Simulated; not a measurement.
InCuS2 (chalcopyrite, I-42d) under volume change, r²SCAN (plane waves, PAW), shape and atoms relaxed at each volume.

```json
[
 {"V (Å³/atom)": "19.302", "E − E(relaxed) (meV/atom)": "47.3", "P (GPa)": "8.71", "gap on the k-mesh (eV)": "0.66"},
 {"V (Å³/atom)": "19.939", "E − E(relaxed) (meV/atom)": "19.8", "P (GPa)": "5.28", "gap on the k-mesh (eV)": "0.56"},
 {"V (Å³/atom)": "20.575", "E − E(relaxed) (meV/atom)": "4.6", "P (GPa)": "2.41", "gap on the k-mesh (eV)": "0.45"},
 {"V (Å³/atom)": "21.212", "E − E(relaxed) (meV/atom)": "0.0", "P (GPa)": "0.00", "gap on the k-mesh (eV)": "0.36"},
 {"V (Å³/atom)": "21.848", "E − E(relaxed) (meV/atom)": "4.1", "P (GPa)": "-2.03", "gap on the k-mesh (eV)": "0.27"},
 {"V (Å³/atom)": "22.484", "E − E(relaxed) (meV/atom)": "15.7", "P (GPa)": "-3.72", "gap on the k-mesh (eV)": "0.19"},
 {"V (Å³/atom)": "23.121", "E − E(relaxed) (meV/atom)": "33.3", "P (GPa)": "-5.14", "gap on the k-mesh (eV)": "0.11"}
]
```

### Question
What does a third-order Birch–Murnaghan fit give for V₀, B₀ and B′?

### Answer
V₀ = 21.21 Å³/atom, B₀ = 73.5 GPa, B′ = 4.8.

### Question
How does the gap respond to pressure near equilibrium?

### Answer
dE_g/d ln V ≈ -3.0 eV, so dE_g/dP = −(dE_g/d ln V)/B₀ ≈ 41 meV/GPa (for the gap sampled on this mesh).

The cell was relaxed with r²SCAN under the symmetry of its start. No spin polarisation was allowed. Scalar-relativistic: spin–orbit coupling is off unless named, which matters more the heavier the elements.

Potentials: the later of the program's two PAW sets.
